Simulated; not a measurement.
Starting cell, KNbO3 (tetragonal-perovskite type, space group P4mm):

```
CELL_PARAMETERS angstrom
      3.99268     0.00000     0.00000
      0.00000     3.99268     0.00000
      0.00000     0.00000     4.22274
ATOMIC_POSITIONS crystal
  Nb 0.50000 0.50000 0.45861
  K  0.00000 0.00000 0.94096
  O  0.50000 0.50000 0.89285
  O  0.50000 0.00000 0.40679
  O  0.00000 0.50000 0.40679
```

Two-dimensional scan of atom 4 (O, nearest neighbour Nb at 2.008 Å; its periodic images, 4.0 Å or more away, move with it): u runs along (1.000, 0.000, 0.000), v along (0.000, 0.000, 1.000) (Cartesian). Cell and other atoms are fixed.

Computed with PBE (plane waves to 420 eV, PAW, scalar-relativistic). k mesh 7×7×6 (Γ-centred), Fermi-Dirac smearing 0.05 eV. The energy includes the smearing's −TS. KNbO3 is run without spin polarisation. KNbO3 was relaxed with its symmetry unable to fall. This is a high-temperature form of KNbO3.

Changes of ΔE (eV/cell) from the point u = 0.000 Å, v = 0.000 Å when one coordinate moves alone (two changes are said to add if the coupling is within 5 % of the smaller one, nearly so within 20 %):

| point | change |
|---|---|
| u = 0.000 Å, v = -0.500 Å | 0.7290 |
| u = 0.000 Å, v = -0.333 Å | 0.3096 |
| u = 0.000 Å, v = -0.167 Å | 0.0736 |
| u = -0.500 Å, v = 0.000 Å | 0.6398 |
| u = -0.333 Å, v = 0.000 Å | 0.2721 |
| u = -0.167 Å, v = 0.000 Å | 0.0651 |
| u = 0.167 Å, v = 0.000 Å | 0.0651 |
| u = 0.333 Å, v = 0.000 Å | 0.2721 |
| u = 0.500 Å, v = 0.000 Å | 0.6398 |
| u = 0.000 Å, v = 0.167 Å | 0.0670 |
| u = 0.000 Å, v = 0.333 Å | 0.2608 |
| u = 0.000 Å, v = 0.500 Å | 0.5911 |

Problem. What is the change at u = -0.333 Å, v = 0.500 Å, where both move, and how far is it from the sum?

Solution. The sum of the single changes is 0.2721 + (0.5911) = 0.8632; the calculation gives 0.8521, so they add (within 5 % of the smaller single change).

Problem. Do the two effects add at u = -0.500 Å, v = -0.333 Å? Give the computed change.

Solution. The sum of the single changes is 0.6398 + (0.3096) = 0.9494; the calculation gives 1.1746, so the coupling contributes 0.2252 (over 20 % of the smaller single change, not additive).

(For displaced atoms, the force is minus the slope of the energy, and its curvature is a force constant, which sets phonon frequencies.)
